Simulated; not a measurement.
A run. Input:

Input:
```yaml
crystal:
  lattice:
    - [3.5635030059, 0.0, 0.0]
    - [-1.7817515029, 3.0860841295, 0.0]
    - [0.0, 0.0, 14.7376165223]
  atoms:
    - { symbol: Te, position: [0.3333333333, 0.6666666667, 0.628564518] }
    - { symbol: Te, position: [0.6666666667, 0.3333333333, 0.371435482] }
    - { symbol: Te, position: [0.6666666667, 0.3333333333, 0.128564518] }
    - { symbol: Te, position: [0.3333333333, 0.6666666667, 0.871435482] }
    - { symbol: Mo, position: [0.3333333333, 0.6666666667, 0.25] }
    - { symbol: Mo, position: [0.6666666667, 0.3333333333, 0.75] }
kpoints:
  mp_grid: { grid: [9, 9, 2] }
  band_path:
    path:
      - [[0.0, 0.0, 0.0], [0.5, 0.0, 0.0], [0.3333333333, 0.3333333333, 0.0], [0.0, 0.0, 0.0], [0.0, 0.0, 0.5], [0.5, 0.0, 0.5], [0.3333333333, 0.3333333333, 0.5], [0.0, 0.0, 0.5]]  # Γ-M-K-Γ-A-L-H-A
      - [[0.5, 0.0, 0.5], [0.5, 0.0, 0.0]]  # L-M
      - [[0.3333333333, 0.3333333333, 0.5], [0.3333333333, 0.3333333333, 0.0]]  # H-K
      - [VBM, CBM]
    npoints: 12
hamiltonian:
  xc: r2scan
  pseudopotentials: { kind: paw }
scf:
  n_extra_bands: 12
  convergence: { dr2_threshold: 0.0000000001 }
  occupations: { method: fixed }
checkpoint: { write: static.run }
output:
  forces: true
  stress: true
  eigenvalues: true
  cutoff_correction: 700 eV
  dos:
    e_range: [-15.0, 12.0]
    de: 0.05
    nscf_kmesh: { grid: [14, 14, 3] }
    projected: { site_lists: { cell: [Mo, Te] } }
```

Output (shortened):

```
Pseudopotential: Te, paw, valence charge 16
Pseudopotential: Mo, paw, valence charge 14
Functional definition: r2SCAN
Crystal: 6 atoms, lattice volume = 162.074 Å³
Basis set: ecut = 500 eV, 4145 PW (Γ), exchange–correlation on 108×108×432 points (64 copies of the dense FFT grid, shifted against one another)
Bands: 58, of which v1, the nominal top of the filled ones, is band 46 counted from 1 (45 counted from 0)
Symmetry: 24 space group operations
Space group: P63/mmc (ITA 194), of the structure as read, at distance tolerance 5.5e-5 Å
k-points: 24 of 162
SCF iter   1: F=—  HF=-37916.240199 eV  |F-HF|=—  |Δ(HF+E_count)|=         —  Δρ=7.73e-3  dr2=1.65e-1  dr2_τ=3.84e-2  ethr=1.77e-3  ⟨swp⟩=5.0  Hψ=4390  notcnv=0  defer=208
preconditioner: auto → Resta (q_TF=auto, 2.483 Å⁻¹)
SCF iter   2: F=—  HF=-37916.300305 eV  |F-HF|=—  |Δ(HF+E_count)|=   6.01e-2  Δρ=4.47e-3  dr2=4.74e-2  dr2_τ=1.05e-2  ethr=1.80e-4  ⟨swp⟩=3.0  Hψ=2107  notcnv=0  defer=236
SCF iter   3: F=—  HF=-37916.299581 eV  |F-HF|=—  |Δ(HF+E_count)|=   7.24e-4  Δρ=2.60e-3  dr2=3.95e-3  dr2_τ=2.74e-4  ethr=5.15e-5  ⟨swp⟩=2.0  Hψ=1462  notcnv=0  defer=237
SCF iter   4: F=—  HF=-37916.304957 eV  |F-HF|=—  |Δ(HF+E_count)|=   5.38e-3  Δρ=2.32e-4  dr2=6.23e-5  dr2_τ=7.24e-6  ethr=4.29e-6  ⟨swp⟩=2.8  Hψ=1935  notcnv=0  defer=237
SCF iter   5: F=—  HF=-37916.305032 eV  |F-HF|=—  |Δ(HF+E_count)|=   7.52e-5  Δρ=6.31e-5  dr2=5.48e-6  dr2_τ=2.78e-7  ethr=6.77e-8  ⟨swp⟩=2.8  Hψ=2495  notcnv=0  defer=236
SCF iter   6: F=—  HF=-37916.305136 eV  |F-HF|=—  |Δ(HF+E_count)|=   1.05e-4  Δρ=1.60e-5  dr2=5.39e-7  dr2_τ=1.61e-8  ethr=5.96e-9  ⟨swp⟩=2.0  Hψ=1706  notcnv=0  defer=199
SCF iter   7: F=—  HF=-37916.305137 eV  |F-HF|=—  |Δ(HF+E_count)|=   6.54e-7  Δρ=3.91e-6  dr2=2.21e-8  dr2_τ=1.55e-9  ethr=5.86e-10  ⟨swp⟩=2.0  Hψ=1706  notcnv=0  defer=201
SCF iter   8: F=—  HF=-37916.305137 eV  |F-HF|=—  |Δ(HF+E_count)|=   2.89e-8  Δρ=1.05e-6  dr2=1.54e-9  dr2_τ=9.87e-11  ethr=2.40e-11  ⟨swp⟩=2.0  Hψ=2189  notcnv=0  defer=198
SCF iter  10: F=-37916.305137 eV  HF=-37916.305137 eV  |F-HF|=7.28e-12  |Δ(HF+E_count)|=  7.28e-11  Δρ=5.07e-8  dr2=6.01e-12  dr2_τ=1.76e-13  ethr=1.00e-12  ⟨swp⟩=14.5  Hψ=7363  notcnv=0
SCF 1 converged in 10 iterations: F = -37916.305137 eV  dr2 = 6.01e-12
NSCF: frozen V_eff on 28 k-points
NSCF: frozen V_eff on 28 k-points
NSCF: frozen V_eff on 28 k-points
NSCF: frozen V_eff on 28 k-points
NSCF: frozen V_eff on 18 k-points
NSCF: frozen V_eff on 6 k-points
NSCF: frozen V_eff on 19 k-points
NSCF: frozen V_eff on 9 k-points
NSCF: frozen V_eff on 19 k-points
NSCF: frozen V_eff on 3 k-points
NSCF: frozen V_eff on 13 k-points
NSCF: frozen V_eff on 7 k-points
NSCF: frozen V_eff on 5 k-points
NSCF: frozen V_eff on 13 k-points
NSCF: frozen V_eff on 4 k-points
NSCF: frozen V_eff on 124 k-points
NSCF: frozen V_eff on 48 k-points
SCF converged after 10 iterations
Free energy (F): -37916.305137 eV
Harris-Foulkes:  -37916.305137 eV  (|F-HF|=7.28e-12)
Internal energy: -37916.305137 eV  (E = F + TS)
E sigma→0 (E₀):  -37916.305137 eV
Estimated correction to a cutoff of 700 eV: -0.007039 eV
Fermi energy:    10.945971 eV
--- Per-component energies (eV) ---
  E_band       = -1337.988557
  E_kinetic    = 1603.705387
  E_local      = -8549.986647  (includes V_loc(G=0)·N_el)
  E_nonlocal   = -953.666106
  E_hartree    = 4658.786258
  E_xc         = -817.809494
  E_vxc        = -958.880221  (∫ρ·V_xc dr)
  E_paw        = -25182.335936  (= ΣΔE_a)
  E_vpaw       = -1857.774980  (= ΣTr[D̂ρ^β])
  E_aug_tail   = -0.000160  (compensation charges beyond the density's cutoff)
  E_vtau       = 61.041580  (kinetic-family band-sum trace: ∫τ·v_τ [+ j·A + Jᵃ·Aᵃ] dr)
  E_ewald      = -8675.695453
  E_core_change = 0.697015  (= ΣΔE_core)
  E_smearing   =  0.000000  (= −TS)
  E_closure    =  0.000000  (closes the sum)
  Σ components = -37916.305137   (vs F -37916.305137, Δ=0.00e0)
  [band-id]    e_kinetic+e_local+e_nonlocal+2·e_hartree+e_vxc+e_vpaw+e_augmentation_tail+e_vtau = -1337.988633   (vs E_band -1337.988557, Δ=-7.59e-5)
--- Forces (eV/Å), atoms counted from 1 ---
  atom   1  Te     0.00000000     0.00000000     0.00052225
  atom   2  Te     0.00000000     0.00000000    -0.00052225
  atom   3  Te     0.00000000     0.00000000     0.00052225
  atom   4  Te     0.00000000     0.00000000    -0.00052225
  atom   5  Mo     0.00000000     0.00000000     0.00000000
  atom   6  Mo     0.00000000     0.00000000     0.00000000
  max |Σ_I F_I| component: 3.47e-18 eV/Å
--- Stress (GPa, compression-positive) ---
       -0.001678       0.000000       0.000000
        0.000000      -0.001678       0.000000
        0.000000       0.000000      -0.002300
  P = ⅓ Tr σ = -0.0019 GPa (-0.019 kbar)
--- Band table (eV; the first three rows and the last of 24) ---
  k-point 0: bands = ["-51.7708", "-51.7708", "-26.5312", "-26.5312", "-26.5311", "-26.5311", "-26.5126", "-26.5126", "-26.5125", "-26.5125", "-26.4568", "-26.4568", "-26.4564", "-26.4564", "-26.4430", "-26.4430", "-26.4426", "-26.4426", "-26.4281", …
  k-point 1: bands = ["-51.7708", "-51.7708", "-26.5311", "-26.5311", "-26.5311", "-26.5311", "-26.5126", "-26.5126", "-26.5126", "-26.5126", "-26.4566", "-26.4566", "-26.4566", "-26.4566", "-26.4428", "-26.4428", "-26.4428", "-26.4428", "-26.4278", …
  k-point 2: bands = ["-51.7698", "-51.7698", "-26.5292", "-26.5291", "-26.5284", "-26.5283", "-26.5155", "-26.5155", "-26.5102", "-26.5102", "-26.4580", "-26.4576", "-26.4573", "-26.4570", "-26.4470", "-26.4466", "-26.4432", "-26.4428", "-26.4270", …
  k-point 23: bands = ["-51.7610", "-51.7610", "-26.5419", "-26.5419", "-26.5134", "-26.5134", "-26.5010", "-26.5010", "-26.5003", "-26.5003", "-26.4797", "-26.4797", "-26.4627", "-26.4627", "-26.4485", "-26.4485", "-26.4483", "-26.4483", "-26.4227", …
```

Cost: very roughly 2.3 core-minutes on shared cores.

Space group P6_3/mmc. The r²SCAN relaxation kept the symmetry of its start. The run is not spin-polarised. A crystal of weakly bound layers computed without a dispersion correction: the cell and the soft elastic constants depend strongly on that. Scalar-relativistic: spin–orbit coupling is off unless named, which matters more the heavier the elements.

Potentials: the later of the program's two PAW sets.

The program is a plane-wave DFT code.
